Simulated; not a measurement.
## Profile along the Si–Y line in hypothetical YSi (rock salt)

hypothetical YSi (rock salt)

```
YSi
1.0
    0.00000     2.91708     2.91708
    2.91708     0.00000     2.91708
    2.91708     2.91708     0.00000
Si Y
1 1
Cartesian
  0.00000   0.00000   0.00000
  2.91708   2.91708   2.91708
```

Fields along a shortest Si–Y line of a {100} plane (2.92 Å), from Si to Y, interpolated on the slice's grid (step about 0.2 Å). Method: r2SCAN (plane waves to 500 eV, PAW, scalar-relativistic). k mesh 14×14×14. These are valence fields of a PAW run, semicore shells included where kept as valence: close to a nucleus they are smooth pseudo fields. YSi is run without spin polarisation. YSi was placed on the rocksalt prototype; in this space group it isn't among the measured cells at hand, so it is a hypothetical phase, unless it forms under other conditions. YSi was relaxed with its symmetry unable to fall.

| distance from Si (Å) | valence electron density (e/Å³) | electron localisation function |
|---|---|---|
| 0.00 | 0.03 | x |
| 0.29 | 0.11 | x |
| 0.58 | 0.34 | 0.51 |
| 0.88 | 0.40 | 0.79 |
| 1.17 | 0.29 | 0.76 |
| 1.46 | 0.22 | 0.36 |
| 1.75 | 0.32 | 0.24 |
| 2.04 | 1.03 | 0.76 |
| 2.34 | 2.82 | 0.87 |
| 2.63 | 3.66 | x |
| 2.92 | 3.01 | x |

x: too close to a nucleus for the ELF to mean much.

Density on the Si–Y line (2.92 Å) at its local minimum between the atoms, 1.5 Å from Si: 0.22 e/Å³ (the lower values close to the Si nucleus belong to the smooth pseudo density). ELF at that point: 0.3. ELF maximum in the middle third of the Si–Y line: 0.81, 1.0 Å from Si.
